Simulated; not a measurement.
# Ta started on a Si site next to a Si vacancy in β-Si3N4, 41 atoms, charge 0

Theory: DFT, PBEsol, PAW, plane waves.

Command:

```sh
dft run in.yaml --threads 2 --pin off --max-ram 20900MiB --runs-dir r --events-out ev --progress --plain --backend cuda --devices 0, --max-vram 18GiB
```

The input less its lattice and atoms (starting moments on atoms near the defect: 1 μB in all):

```yaml
crystal:
  symmetry: { detect: false }
kpoints:
  mp_grid: { grid: [1, 1, 1], shift: [0.25, 0.25, 0.25] }
hamiltonian:
  xc: pbesol
magnetization:
  spin_polarized: true
scf:
  occupations: { method: fermi_dirac, width: 0.01 }
relax:
  f_tol: 0.03
  max_steps: 80
  escape_saddle: false
  adjacent_minimum: "off"
output:
  forces: true
  eigenvalues: true
  populations: true
```

Start:

```xyz
41
Lattice="7.6247 0.0000 0.0000 -3.8124 6.6032 0.0000 0.0000 0.0000 8.7313" Properties=species:S:1:pos:R:3 pbc="T T T"
Si   -1.6224    5.0550    0.7419
Si   -1.6049    5.0897    3.6607
Si   -1.6001    5.0925    6.5223
Si    0.2146    2.6757    6.5560
Si    1.3883    5.4554    0.7372
Si    1.3695    5.4698    3.6418
Si    1.4181    5.4552    6.5718
Si    5.4561    1.5209    2.1763
Si    5.4124    1.5587    5.0349
Si    5.3844    1.4892    7.9903
Si    3.6155    3.9322    2.1880
Si    3.5181    3.9363    5.0858
Si    3.5456    3.9377    7.9822
Si    2.3955    1.1277    2.1756
Si    2.4304    1.1367    5.0837
Si    2.4349    1.1571    8.0206
Ta    0.2514    2.7130    3.6785
N    -0.0193    4.3659    0.7453
N     0.0123    4.4088    3.6376
N    -0.0039    4.4020    6.5501
N     3.8244    2.1800    2.2083
N     3.8071    2.1862    5.1161
N     3.7977    2.2017    8.0235
N     2.3862    0.2050    0.7208
N     2.3637    0.1826    3.5990
N     2.4185    0.2049    6.5250
N     6.2526    1.9981    0.7472
N     6.2654    1.9708    3.6025
N     6.2786    1.9858    6.5680
N     2.7575    4.4152    0.7208
N     2.7672    4.4094    3.6112
N     2.7452    4.4172    6.5608
N     1.4150    6.3989    2.2111
N     1.3908    6.4058    5.0921
N     1.4338    6.4145    8.0000
N    -2.4651    4.6040    2.1743
N    -2.4312    4.5919    5.1102
N    -2.4562    4.5817    7.9794
N     1.0597    2.1669    2.1916
N     1.0302    2.1592    5.0839
N     1.0235    2.1710    8.0254
```

Steps:

```json
{"step": "start", "energy less the first (eV)": "0.000", "largest force component (eV/Å)": "11.320"}
{"step": "1", "energy less the first (eV)": "-3.665", "largest force component (eV/Å)": "2.367"}
{"step": "2", "energy less the first (eV)": "-4.204", "largest force component (eV/Å)": "0.855"}
{"step": "3", "energy less the first (eV)": "-4.363", "largest force component (eV/Å)": "0.200"}
{"step": "4", "energy less the first (eV)": "-4.381", "largest force component (eV/Å)": "0.247"}
{"step": "5", "energy less the first (eV)": "-4.396", "largest force component (eV/Å)": "0.223"}
{"step": "6", "energy less the first (eV)": "-4.414", "largest force component (eV/Å)": "0.085"}
{"step": "7", "energy less the first (eV)": "-4.421", "largest force component (eV/Å)": "0.084"}
{"step": "8", "energy less the first (eV)": "-4.422", "largest force component (eV/Å)": "0.090"}
{"step": "9", "energy less the first (eV)": "-4.423", "largest force component (eV/Å)": "0.040"}
{"step": "10", "energy less the first (eV)": "-4.424", "largest force component (eV/Å)": "0.013"}
```

A structure on the way, about -4.40 eV from the start:

```
Si Ta N
1.0
     7.62472    0.00000    0.00000
    -3.81236    6.60320    0.00000
     0.00000    0.00000    8.73130
Si Ta N
16 1 24
Direct
  0.16410 0.75132 0.08523
  0.16795 0.77949 0.41713
  0.16912 0.76146 0.75125
  0.23041 0.40517 0.76340
  0.59789 0.82428 0.08276
  0.60188 0.83753 0.41625
  0.59223 0.82459 0.75147
  0.82530 0.23234 0.24729
  0.82557 0.23404 0.58697
  0.82709 0.23307 0.91719
  0.76020 0.58861 0.25003
  0.76230 0.59109 0.58517
  0.76329 0.58911 0.91692
  0.40703 0.16968 0.24493
  0.40829 0.17196 0.59021
  0.40273 0.16587 0.92121
  0.24989 0.41172 0.40377
  0.34086 0.67807 0.07463
  0.34159 0.69913 0.40908
  0.33175 0.66450 0.74854
  0.66607 0.33072 0.25315
  0.66661 0.33311 0.58590
  0.66298 0.32933 0.91551
  0.33258 0.01490 0.08470
  0.32471 0.03954 0.41885
  0.33425 0.02211 0.75279
  0.96013 0.32555 0.08325
  0.95957 0.29571 0.41707
  0.97047 0.30491 0.75059
  0.70151 0.66833 0.08313
  0.68030 0.65727 0.41798
  0.69496 0.66654 0.75102
  0.68534 0.97185 0.24842
  0.67377 0.97183 0.58598
  0.67638 0.96971 0.91593
  0.02222 0.70089 0.25333
  0.02458 0.70216 0.58346
  0.02431 0.69597 0.91612
  0.31523 0.32892 0.22512
  0.30486 0.32677 0.59926
  0.28260 0.30126 0.91419
```

End:

```
Si Ta N
1.0
     7.62472    0.00000    0.00000
    -3.81236    6.60320    0.00000
     0.00000    0.00000    8.73130
Si Ta N
16 1 24
Direct
  0.15973 0.74801 0.08484
  0.16658 0.77854 0.41711
  0.16872 0.75942 0.75117
  0.23169 0.40476 0.76278
  0.60011 0.82690 0.08221
  0.60132 0.83815 0.41643
  0.59329 0.82549 0.75175
  0.82703 0.23399 0.24706
  0.82711 0.23523 0.58633
  0.82959 0.23450 0.91646
  0.75735 0.58722 0.24968
  0.76094 0.59000 0.58467
  0.76128 0.58754 0.91604
  0.40614 0.16828 0.24410
  0.40782 0.17078 0.58937
  0.40275 0.16423 0.91999
  0.25230 0.41337 0.40261
  0.34488 0.69013 0.08632
  0.34119 0.69966 0.41536
  0.33289 0.66419 0.75165
  0.66516 0.32959 0.25245
  0.66620 0.33226 0.58530
  0.66294 0.32804 0.91536
  0.33139 0.01283 0.08393
  0.32447 0.03883 0.41781
  0.33472 0.02038 0.75172
  0.96295 0.32939 0.08274
  0.96196 0.29955 0.41674
  0.97232 0.30799 0.74975
  0.69838 0.66626 0.08208
  0.67521 0.65366 0.41764
  0.69295 0.66464 0.75040
  0.68907 0.97323 0.24893
  0.67678 0.97266 0.58588
  0.68156 0.97163 0.91543
  0.01939 0.70122 0.25358
  0.02342 0.70221 0.58342
  0.02243 0.69502 0.91545
  0.31343 0.32674 0.22281
  0.30367 0.32517 0.59817
  0.28181 0.29866 0.91365
```

The run converged.

Time: 37 s of wall time on one NVIDIA H100 with 2 processor threads, on a host shared with other runs; peak host memory 1.4 GiB.

Question: How much energy did the relaxation gain, and which atom moved most?

Answer: 4.42 eV in 10 steps, from a start with small random displacements; atom 39 (N) moved 0.26 Å, the median atom 0.08 Å (drift of the whole cell removed).

The moment started at 1 μB and ended at 1.0 μB; no other spin state is shown. The one k point has no symmetry partners, which can distort the end along one axis.
